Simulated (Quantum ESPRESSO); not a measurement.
```
MoSe2
1.0
    3.26840     0.00000     0.00000
   -1.63420     2.83052     0.00000
    0.00000     0.00000    16.30000
Se Mo
2 1
Direct
  0.00000   0.00000   0.89797
  0.00000   0.00000   0.10203
  0.33333   0.66667   0.00000
```

The layer was cut from Materials Project entry mp-1634 and relaxed with PBEsol in a cell 16.3 Å high, with the Coulomb interaction truncated along z.

What does PBEsol (pw.x of Quantum ESPRESSO, ONCV potentials, with spin-orbit coupling) give for the electronic structure near the Fermi level?

The PBEsol gap is direct, 1.48 eV at K. The valence-band maximum lies 5.26 eV below the vacuum level.
